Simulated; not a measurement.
A starting guess for Nb₂AlB₂:

```xyz
5
Lattice="1.5308 -5.7872 0.0000 1.5308 5.7872 0.0000 0.0000 0.0000 3.0322" Properties=species:S:1:pos:R:3 pbc="T T T"
Al     0.0000     0.0000     0.0000
Nb     1.5308     1.7006     1.5161
Nb     1.5308    -1.7006     1.5161
B      1.5308     3.4053     0.0000
B      1.5308    -3.4053     0.0000
```

**Question.** What pressure and largest force component does PBEsol (plane waves, PAW) find here?

**Answer.** 33.3 GPa and 2.12 eV/Å.

**Question.** Cell and atoms are relaxed under the start's symmetry. What changes?

**Answer.** The volume grows by 11.1 % and the energy changes by -163 meV/atom; space group Cmmm. Structure at the end of this first relaxation, on a coarse k-mesh:
```xyz
5
Lattice="1.5695 -5.7879 0.0000 1.5695 5.7879 0.0000 0.0000 0.0000 3.2847" Properties=species:S:1:pos:R:3 pbc="T T T"
Al     0.0000     0.0000     0.0000
Nb     1.5695     1.6487     1.6423
Nb     1.5695    -1.6487     1.6423
B      1.5695     3.3528     0.0000
B      1.5695    -3.3528     0.0000
```

The start of the workflow was typed in or built on a structure type; neither database checked (COD, Materials Project) lists it. Whether it is the stable phase at ambient conditions was not checked. The PBEsol relaxation kept the symmetry of its start; whether a distortion lowers the energy is not shown. The run is not spin-polarised.

Potentials: the later of the program's two PAW sets.
